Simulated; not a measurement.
# MoRu3: stable or not

The structure comes from a generated guess, relaxed at this level; another structure or a mixture of phases may lie lower.

The calculation used DFT PBE, scalar-relativistic, plane waves, PAW. Settings of the last relaxation (4-atom cell): 420 eV, 18×18×6 k points, Gaussian smearing of 0.10 eV, no spin polarisation.

```
Mo Ru
1.0
     2.74492    0.00000    0.00000
    -1.37246    2.37717    0.00000
     0.00000    0.00000    8.75161
Mo Ru
1 3
Direct
  0.66667 0.33333 0.50000
  0.33333 0.66667 0.24466
  0.33333 0.66667 0.75535
  0.66667 0.33333 0.00000
```

Formation energies are uncorrected and refer to the elements' standard structures at the same level.

**Question.** These tests were run: energy against the elements; random kick, then relaxation without symmetry; phonons at Γ. What do they show?

**Answer.**

| test | result |
| --- | --- |
| energy against the elements | +0.05 eV/atom |
| random kick, then relaxation without symmetry | returns |
| phonons at Γ | lowest optical mode 102 cm⁻¹ |

It fails one test: energy against the elements. It may still be a metastable minimum.

The kick test ran on a coarse mesh. The run for the phonons used an 18×18×6 k mesh and Fermi–Dirac smearing of 0.15 eV.

Wall-clock times, where recorded: PBE single point (2 runs, 4 atoms), 1.1 to 4.9 s each; PBE cell relaxation (4 atoms), 24 s; PBE phonon run, 13 min. They ran on one thread of Intel Xeon 6975P-C (Granite Rapids). Each time covers all that its run computed. The hosts were shared with other jobs. The program was a development build.
